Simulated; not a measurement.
The elements of this relaxed trial crystal are hidden behind letters.

```
lattice vectors (Å)
   3.6335   -5.1318    0.0000
   3.6335    5.1318    0.0000
   0.0000    0.0000    3.6374
fractional positions
X 0.0000 0.0000 0.5000
Z 0.0000 0.5000 0.0000
Z 0.5000 0.0000 0.0000
Z 0.5000 0.5000 0.5000
Q 0.2540 0.2540 0.0000
Q 0.7460 0.7460 0.0000
Q 0.2538 0.7462 0.5000
Q 0.7462 0.2538 0.5000
```

These are results of DFT PBE, scalar-relativistic, plane waves, PAW, not measurements. Plane waves to 420 eV, a 6×6×10 mesh through Γ for the 8-atom cell and 0.10 eV Gaussian smearing; no spin polarisation.

| Quantity | Value |
| --- | --- |
| Space group | Cmmm (No. 65) |
| Conventional cell | a = 7.267 Å, b = 10.264 Å, c = 3.637 Å |
| Volume per atom | 16.96 Å³ |
| Density | 4.27 g/cm³ |
| Energy over the elements | −0.73 eV/atom |
| Gap on the 6×6×10 mesh of the 8-atom cell | 0 eV (the bands meet within 0.015 eV) |

Energies are uncorrected and count from the elements' standard states at the same level.

Question: X is an s-block element of period 3, Z is a d-block element of period 4 and Q is a p-block element of period 3. Which elements are they?

Answer: X = Mg, Z = Zn, Q = S, so the formula is MgZn3S4. Density times volume gives a mean mass of 4.27 × 16.96/1.6605 = 43.6 u per atom, and this set has 43.6 u. Among the elements that the hints allow, noble gases aside, only these give it. Around Mg lie 6 S at 2.59–2.60 Å; Zn on a site of symmetry 2/m is surrounded by 6 S at 2.57 Å; around S on a site of symmetry 2mm lie 4 Zn at 2.55–2.57 Å and 2 Mg at 2.59 Å; 2 more sites not described.

The zero gap may come from the functional, which often closes small gaps. Symmetry constrained the relaxation, so the result can be a saddle point. Another cell of MgZn3S4 relaxed alike, in Amm2, lies 235 meV/atom lower, so this cell isn't the stable form at this level.

Wall-clock times with 8 atoms in the input, where recorded: PBE single point, 16 s; PBE cell relaxation (4 runs), 58 s to 4.4 min each. They ran on one thread of Intel Xeon at 2.5 GHz (Skylake/Cascade Lake). Launch command: `dft run input.yaml --threads 1 --pin off --max-ram 2560MiB --backend cpu --events-out ev --progress --plain --runs-dir out`. Each time covers all that its run computed. The hosts were shared with other jobs. The program was a development build.
